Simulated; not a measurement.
**Is this ZnCd2Se3 stable against decomposition?**

Computed with DFT PBE, scalar-relativistic, plane waves, PAW. Settings: cutoff 420 eV, Γ-centred meshes spaced at most about 0.3 Å⁻¹ (2π included), Gaussian smearing. No spin polarisation.

The zero of energy is the elements' standard structures at the same level; no fitted shifts are applied.

Temperature and zero-point effects are left out. The reference form of Se is held partly by dispersion forces, which this level lacks.

The competitors are the elements and 9 reference phases of this chemical system (from databases or known types, among them CdSe, CdSe2, Zn3Cd, Zn3CdSe4, Zn4CdSe5, ZnCd3Se4, ZnCdSe2, ZnSe), relaxed at the same level; other known phases may be missing.

The candidate was reached from: Zn and Cd ordered on wurtzite sites.

```cif
data_structure
_symmetry_space_group_name_H-M 'P6_3mc'
_symmetry_Int_Tables_number 186
_cell_length_a 4.2620
_cell_length_b 4.2620
_cell_length_c 21.0884
_cell_angle_alpha 90.000
_cell_angle_beta 90.000
_cell_angle_gamma 120.000
_cell_volume 331.75
loop_
_atom_site_label
_atom_site_type_symbol
_atom_site_symmetry_multiplicity
_atom_site_Wyckoff_symbol
_atom_site_fract_x
_atom_site_fract_y
_atom_site_fract_z
_atom_site_occupancy
Zn1 Zn 2 b 0.33333 0.66667 0.66801 1
Cd1 Cd 2 b 0.33333 0.66667 0.00625 1
Cd2 Cd 2 b 0.33333 0.66667 0.33246 1
Se1 Se 2 b 0.33333 0.66667 0.13334 1
Se2 Se 2 b 0.33333 0.66667 0.45911 1
Se3 Se 2 b 0.33333 0.66667 0.78582 1
```

**Question.** Into what would it decompose?

**Answer.** Its formation energy is -0.635 eV/atom. The lowest competing mixture at this composition is this:

```csv
phase,space group,source,share of atoms,ΔE_f (eV/atom)
CdSe,F-43m (No. 216),Materials Project,0.6667,-0.633
ZnSe,F-43m (No. 216),Materials Project,0.3333,-0.713
```

The mixture lies at -0.660 eV/atom, and the candidate lies 25 meV/atom above it (24 meV/atom from unrounded values). The candidate matches no cell in the subsets of the Crystallography Open Database and the Materials Project at hand. That margin is within the range where metastable phases are often made. Whether it is a true minimum wasn't tested by phonons.
